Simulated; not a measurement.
A distorted cell of Mg3Sb2 (A-La2O3 type, space group P-3m1):

```
Mg3Sb2
1.0
    4.55082     0.00000     0.00000
   -2.27541     3.94112     0.00000
    0.00000     0.00000     7.18056
Sb Mg
2 3
Direct
  0.29971   0.64206   0.21065
  0.66667   0.33333   0.77584
  0.00000   0.00000   0.00000
  0.33333   0.66667   0.63261
  0.66667   0.33333   0.36739
```

Level of theory: PBEsol (plane waves to 420 eV, PAW, scalar-relativistic). k mesh 10×10×6 (Γ-centred), Fermi-Dirac smearing 0.05 eV. Energies are smeared free energies. Stress and pressure are positive under compression. Mg3Sb2 was relaxed with its symmetry unable to fall. Spin-orbit coupling is left out, though Sb is heavy.

Question: What forces act on the atoms (eV/Å, Cartesian)?

Answer: 
| atom | Fx | Fy | Fz |
|---|---|---|---|
| Sb1 | 0.432 | 0.396 | 0.381 |
| Sb2 | -0.017 | -0.017 | -0.165 |
| Mg3 | -0.055 | -0.088 | -0.050 |
| Mg4 | -0.030 | -0.032 | -0.128 |
| Mg5 | -0.329 | -0.259 | -0.038 |

Question: What is the stress tensor (GPa)?

Answer: 
```
   0.43     0.41    -0.53
   0.41    -0.24    -0.39
  -0.53    -0.39    -0.26
```
The pressure, a third of the trace, is -0.03 GPa.

Question: In it atom 1 sits (-0.097, -0.097, -0.097) Å away from its relaxed site. What is its energy relative to the relaxed cell?

Answer: 59.4 meV/cell.

(For displaced atoms, the force is minus the slope of the energy, and its curvature is a force constant, which sets phonon frequencies.)
